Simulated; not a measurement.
ZnGeN$_{2}$:
```cif
data_Ge4N8Zn4
_chemical_formula_sum 'N8 Zn4 Ge4'
_space_group_name_H-M_alt 'Pna21'
_space_group_IT_number 33
_space_group_name_Hall 'P 2c -2n'
_cell_length_a 5.39510
_cell_length_b 6.34048
_cell_length_c 5.13924
_cell_angle_alpha 90.000
_cell_angle_beta 90.000
_cell_angle_gamma 90.000
loop_
_atom_site_label
_atom_site_type_symbol
_atom_site_symmetry_multiplicity
_atom_site_Wyckoff_symbol
_atom_site_fract_x
_atom_site_fract_y
_atom_site_fract_z
_atom_site_occupancy
N1 N 4 a 0.06789 0.11179 0.36021 1
Zn1 Zn 4 a 0.41607 0.12470 0.49989 1
Ge1 Ge 4 a 0.07778 0.12542 0.99996 1
N2 N 4 a 0.09612 0.63851 0.38993 1
```

Relaxed with LDA.

Task: Which orbitals make up the states near the band edges in LDA in a plane-wave PAW code?

Result: Top 1 eV of the valence band: N 2p 82 %, Zn 3d 12 %. Bottom 1 eV of the conduction band: N 2s 37 %, Zn 4s 25 %, Ge 4s 17 %, N 2p 16 %. Projections are on Löwdin-orthogonalised atomic valence shells; empty p or d shells of many metals are not among them.

Task: Tabulate the density of states.

Result: States/eV per cell of 16 atoms, in 0.25 eV bins, energy from the valence-band maximum.

| E (eV) | total | Zn 3d | N 2p | Ge 4p |
|---|---|---|---|---|
| -7.85 | 0.95 | 0.13 | 0.44 | 0.08 |
| -7.60 | 3.49 | 0.68 | 1.54 | 0.29 |
| -7.35 | 6.48 | 1.52 | 2.77 | 0.58 |
| -7.10 | 4.21 | 1.00 | 1.83 | 0.44 |
| -6.85 | 0.99 | 0.17 | 0.47 | 0.15 |
| -6.60 | 0.79 | 0.26 | 0.33 | 0.13 |
| -6.35 | 16.74 | 7.35 | 6.16 | 2.04 |
| -6.10 | 13.02 | 7.23 | 4.03 | 1.15 |
| -5.85 | 22.55 | 16.39 | 4.79 | 0.89 |
| -5.60 | 33.94 | 27.28 | 5.32 | 0.76 |
| -5.35 | 31.08 | 25.65 | 4.03 | 0.60 |
| -5.10 | 30.56 | 26.74 | 2.49 | 0.49 |
| -4.85 | 14.09 | 10.06 | 2.53 | 0.61 |
| -4.60 | 10.97 | 5.85 | 3.32 | 0.81 |
| -4.35 | 9.02 | 3.85 | 3.40 | 0.76 |
| -4.10 | 8.83 | 3.02 | 3.91 | 0.92 |
| -3.85 | 8.59 | 2.33 | 4.30 | 1.00 |
| -3.60 | 9.30 | 2.07 | 5.09 | 1.23 |
| -3.35 | 8.90 | 1.47 | 5.41 | 1.15 |
| -3.10 | 6.64 | 0.94 | 4.24 | 0.80 |
| -2.85 | 4.67 | 0.86 | 2.88 | 0.39 |
| -2.60 | 6.20 | 1.12 | 3.94 | 0.48 |
| -2.35 | 8.87 | 1.53 | 5.77 | 0.58 |
| -2.10 | 8.16 | 1.28 | 5.55 | 0.46 |
| -1.85 | 8.77 | 1.18 | 6.38 | 0.40 |
| -1.60 | 9.08 | 1.19 | 6.75 | 0.37 |
| -1.35 | 11.06 | 1.37 | 8.48 | 0.34 |
| -1.10 | 7.01 | 0.83 | 5.54 | 0.16 |
| -0.85 | 11.77 | 1.41 | 9.45 | 0.25 |
| -0.60 | 12.48 | 1.49 | 10.20 | 0.21 |
| -0.35 | 5.95 | 0.67 | 4.99 | 0.07 |
| -0.10 | 1.21 | 0.13 | 1.03 | 0.01 |
| 0.15 | 0.00 | 0.00 | 0.00 | 0.00 |
| 0.40 | 0.00 | 0.00 | 0.00 | 0.00 |
| 0.65 | 0.00 | 0.00 | 0.00 | 0.00 |
| 0.90 | 0.00 | 0.00 | 0.00 | 0.00 |
| 1.15 | 0.00 | 0.00 | 0.00 | 0.00 |
| 1.40 | 0.00 | 0.00 | 0.00 | 0.00 |
| 1.65 | 0.00 | 0.00 | 0.00 | 0.00 |
| 1.90 | 0.00 | 0.00 | 0.00 | 0.00 |
| 2.15 | 0.01 | 0.00 | 0.00 | 0.00 |
| 2.40 | 0.07 | 0.00 | 0.01 | 0.00 |
| 2.65 | 0.15 | 0.00 | 0.02 | 0.00 |
| 2.90 | 0.23 | 0.00 | 0.04 | 0.00 |
| 3.15 | 0.34 | 0.00 | 0.07 | 0.01 |
| 3.40 | 0.49 | 0.00 | 0.10 | 0.02 |
| 3.65 | 0.72 | 0.00 | 0.16 | 0.05 |
| 3.90 | 1.15 | 0.00 | 0.25 | 0.12 |
| 4.15 | 3.13 | 0.02 | 0.51 | 0.77 |
| 4.40 | 6.25 | 0.03 | 1.07 | 1.56 |
| 4.65 | 6.37 | 0.03 | 1.10 | 1.65 |
| 4.90 | 4.49 | 0.03 | 0.74 | 1.36 |
| 5.15 | 7.84 | 0.06 | 1.27 | 2.56 |
| 5.40 | 7.32 | 0.05 | 1.22 | 2.40 |
| 5.65 | 6.43 | 0.04 | 1.11 | 2.04 |
| 5.90 | 6.44 | 0.04 | 1.21 | 1.89 |
| 6.15 | 6.85 | 0.03 | 1.36 | 1.88 |
| 6.40 | 5.04 | 0.02 | 1.04 | 1.32 |
| 6.65 | 3.34 | 0.01 | 0.74 | 0.79 |
| 6.90 | 8.22 | 0.03 | 1.95 | 1.97 |

Space group Pna2_1. Symmetry was held in the LDA relaxation. Scalar-relativistic: spin–orbit coupling is off unless named, which matters more the heavier the elements.

Potentials: the later of the program's two PAW sets.
